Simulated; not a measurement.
Given:

Li$_{2}$S:
Space group Fm-3m (No. 225); a = b = c = 5.7056 Å, α = β = γ = 90.00°

```csv
atom,site,symmetry,x,y,z
Li,8c,-43m,0.2500,0.2500,0.2500
S,4a,m-3m,0.0000,0.0000,0.0000
```
(The calculation used a cell of 3 atoms; values per cell refer to that cell.)

This is the PBE-relaxed structure.

Question: All from the unnamed program at the PBE level (PAW), unless another level is named. Give the hole effective mass, band 2 of 3 at the edge.

Answer: 0.97 along [100], 0.97 along [110], 2.3 along [111] (mₑ).

Question: What about the band gap?

Answer: 3.39 eV (indirect).

Question: And the formation energy from the elements (no fitted shifts)?

Answer: -1.36 eV/atom.

Question: Give the smallest direct gap on the standard path.

Answer: 4.25 eV.

Question: Next, the conduction-band minimum?

Answer: at X (3 equivalent valleys).

Question: What about the valence-band maximum?

Answer: at Γ.

The cell was relaxed with PBE under the symmetry of its start. The references are the lowest solids computed at this level, not always the standard phases.

Potentials: the later of the program's two PAW sets.
